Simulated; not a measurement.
## GaHgP: balancing the decomposition

Method: DFT PBE, scalar-relativistic, plane waves, PAW. All cells share a 420 eV cutoff and Γ-centred k meshes spaced at most about 0.3 Å⁻¹ (about 0.25 or finer for metals, 2π included). No spin polarisation.

Formation energies are uncorrected and refer to the elements' standard structures at the same level. The references include black phosphorus and crystalline Hg.

All energies are static (0 K, no zero-point motion). Spin–orbit coupling, which can matter for Hg, is left out. The reference form of P is held partly by dispersion forces, which this level lacks.

A trial structure of GaHgP (reached from: random cell; relaxed: space group P4/mmm (No. 123), a = 3.564 Å, c = 5.398 Å) has a formation energy of 0.136 eV/atom. At its composition the lowest mixture among the elements and 2 reference phases computed alike (others may be missing) consists of these:

```json
{"phase": "Hg (solid)", "source": "element", "ΔE_f (eV/atom)": "-0.019"}
{"phase": "GaP (F-43m)", "source": "Materials Project", "ΔE_f (eV/atom)": "-0.432"}
```

The lowest database cell of Hg (-0.019) lies slightly below the reference, hence the non-zero entry.

Question: Write the balanced decomposition and find its energy per atom, per formula unit and per mole of formula units.

Answer: Balancing Ga, Hg and P gives GaHgP → Hg + GaP. The left side holds 3 atoms, and the products take 1/3 (Hg) and 2/3 (GaP) of them. The mixture therefore lies at 1/3 × (-0.019) + 2/3 × (-0.432) = -0.294 eV/atom. The reaction energy is -0.294 − (0.136) = -0.430 eV/atom. Times 3 atoms that is -1.290 eV per GaHgP, and times 96.485 it is -124 kJ per mole of GaHgP. Decomposition is downhill, so the trial structure is unstable against this mixture.
